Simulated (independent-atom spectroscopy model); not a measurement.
# Data sheet for BaSrCeZrO₆ from an independent-atom model

Density 5.781 g/cm³ (from a DFT-relaxed cell); formula mass 552 g/mol; mass fractions Ba 24.9 %, Sr 15.9 %, Ce 25.4 %, Zr 16.5 %, O 17.4 %.

**Electron-excited X-ray lines.** Calculated thin-foil intensities (RBEB ionisation, xraylib yields and rates) for an ideal detector. Only a fixed set of main lines is modelled (Kα, Kβ; from Sc Lℓ, Lη, Lα, Lβ1-4,6,15, Lγ1-3; from Gd Mα and Mβ, which are rough), and Siegbahn partners within 80 eV are merged at their weighted mean. Lines under 0.5 % are left out.

Conditions: 100 keV beam, spectrum up to 20 keV.

| energy (keV) | assignment | relative intensity |
| --- | --- | --- |
| 0.525 | O Kα1,2 | 100.0 |
| 1.582 | Sr Lℓ | 1.3 |
| 1.792 | Zr Lℓ | 1.3 |
| 1.806 | Sr Lα1,2 | 32.7 |
| 1.872 | Sr Lβ1 | 14.0 |
| 1.943 | Sr Lβ3,4 | 1.9 |
| 2.042 | Zr Lα1,2 | 32.7 |
| 2.124 | Zr Lβ1 | 13.5 |
| 2.196 | Zr Lβ3,4 | 2.1 |
| 3.954 | Ba Lℓ | 1.0 |
| 4.289 | Ce Lℓ | 1.1 |
| 4.465 | Ba Lα1,2 | 27.0 |
| 4.827 | Ba Lβ1 | 12.0 |
| 4.838 | Ce Lα1,2 | 27.4 |
| 4.897 | Ba Lβ3,4 | 4.7 |
| 5.157 | Ba Lβ2,15 | 4.3 |
| 5.263 | Ce Lβ1 | 12.0 |
| 5.276 | Ce Lβ4 | 1.8 |
| 5.363 | Ce Lβ3 | 2.8 |
| 5.531 | Ba Lγ1 | 1.9 |
| 5.613 | Ce Lβ2,15 | 4.4 |
| 5.804 | Ba Lγ2,3 | 1.1 |
| 6.054 | Ce Lγ1 | 2.0 |
| 6.335 | Ce Lγ2,3 | 1.1 |
| 14.142 | Sr Kα1,2 | 15.4 |
| 15.691 | Zr Kα2 | 4.6 |
| 15.775 | Zr Kα1 | 8.8 |
| 15.832 | Sr Kβ1,3 | 2.4 |
| 17.662 | Zr Kβ1,3 | 2.2 |

**Photoelectron survey.** Simulated without chemical shifts from Dirac-Slater cross sections, dipole angular factors and TPP-2M paths; analyser transmission is flat. The TPP-2M gap parameter is set to 0, which shortens the paths if the solid is an insulator. At this photon energy non-dipole terms are ignored and TPP-2M is extrapolated. Listed are full shells bound by more than 14 eV, with kinetic energy above 150 eV and area above 1 % of the strongest (a doublet is listed only if both partners pass the cuts on binding and kinetic energy, and then whole if its stronger partner passes 1 %); Auger lines and the 2s levels of N, O and F are left out, and shallow levels are bands in real solids.

Conditions: photon energy 2984.3 eV, 54.7° between source and analyser.

```tsv
binding energy (eV)	assignment	relative intensity
14.8	Ba 5p3/2	3.1
17.0	Ba 5p1/2	1.7
17.0	Ce 5p3/2	3.8
19.8	Ce 5p1/2	2.0
20.1	Sr 4p3/2	3.1
21.6	Sr 4p1/2	1.7
27.1	Zr 4p3/2	4.4
28.5	Zr 4p1/2	2.4
30.3	Ba 5s	1.8
37.8	Ce 5s	2.1
38.9	Sr 4s	2.4
50.6	Zr 4s	3.1
89.9	Ba 4d5/2	16.0
92.6	Ba 4d3/2	11.3
109.0	Ce 4d	33.8
134.2	Sr 3d5/2	8.4
136.0	Sr 3d3/2	5.8
178.6	Ba 4p3/2	20.7
178.8	Zr 3d5/2	12.1
181.1	Zr 3d3/2	8.4
192.0	Ba 4p1/2	10.9
206.5	Ce 4p3/2	23.4
223.2	Ce 4p1/2	12.3
253.5	Ba 4s	9.7
270.0	Sr 3p3/2	25.4
280.3	Sr 3p1/2	13.5
291.0	Ce 4s	10.6
329.8	Zr 3p3/2	30.7
343.5	Zr 3p1/2	16.3
358.7	Sr 3s	14.9
430.3	Zr 3s	16.7
532.0	O 1s	64.9
780.5	Ba 3d5/2	81.4
795.7	Ba 3d3/2	57.2
883.8	Ce 3d5/2	94.9
902.4	Ce 3d3/2	66.7
1063.0	Ba 3p3/2	74.6
1137.0	Ba 3p1/2	37.4
1187.0	Ce 3p3/2	78.2
1274.0	Ce 3p1/2	38.5
1293.0	Ba 3s	26.7
1436.0	Ce 3s	26.6
1940.0	Sr 2p3/2	100.0
2007.0	Sr 2p1/2	50.6
2216.0	Sr 2s	29.8
2223.0	Zr 2p3/2	96.3
2307.0	Zr 2p1/2	47.1
2532.0	Zr 2s	22.3
```
